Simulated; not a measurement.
Relaxed CaTiO3 (cubic perovskite):

```xyz
5
Lattice="3.8414 0.0000 0.0000 0.0000 3.8414 0.0000 0.0000 0.0000 3.8414" Properties=species:S:1:pos:R:3 pbc="T T T"
Ca     0.0000     0.0000     0.0000
Ti     1.9207     1.9207     1.9207
O      0.0000     1.9207     1.9207
O      1.9207     1.9207     0.0000
O      1.9207     0.0000     1.9207
```

In this cell atom 5 (O, nearest neighbour Ti at 1.921 Å; its periodic images, 3.8 Å or more away, move with it) is moved by s along Cartesian [111], unit vector (0.577, 0.577, 0.577); all other atoms and the cell stay fixed.

Level of theory: PBEsol (plane waves to 420 eV, PAW, scalar-relativistic). k mesh 7×7×7 (Γ-centred), Fermi-Dirac smearing 0.05 eV. E stands for the smeared free energy. CaTiO3 is run without spin polarisation. CaTiO3 was relaxed with its symmetry unable to fall. The PAW data are the program's earlier set. This is a high-temperature form of CaTiO3. The zero of ΔE is the undisplaced structure.

| s (Å) | ΔE (meV/cell) |
|---|---|
| -0.380 | 535 |
| -0.304 | withheld |
| -0.228 | 184 |
| -0.152 | 81 |
| -0.076 | 20 |
| 0.000 | 0 |
| 0.076 | 20 |
| 0.152 | 81 |
| 0.228 | 184 |
| 0.304 | withheld |
| 0.380 | 535 |

Q: Fit an even polynomial form (powers 2, 4) to the given rows and predict ΔE at s = 0.304.

A: Least squares on the 9 given rows: ΔE = (3452)·s² + (1751)·s⁴, in meV/cell with s in Å; root-mean-square residual 0.2 meV/cell. At 0.304 the fit gives 334 meV/cell; the calculation gives 335 meV/cell, so the interpolation is off by -1 (-0.3 %). The quadratic term alone would give 319 meV/cell.

(For displaced atoms, the force is minus the slope of the energy, and its curvature is a force constant, which sets phonon frequencies.)
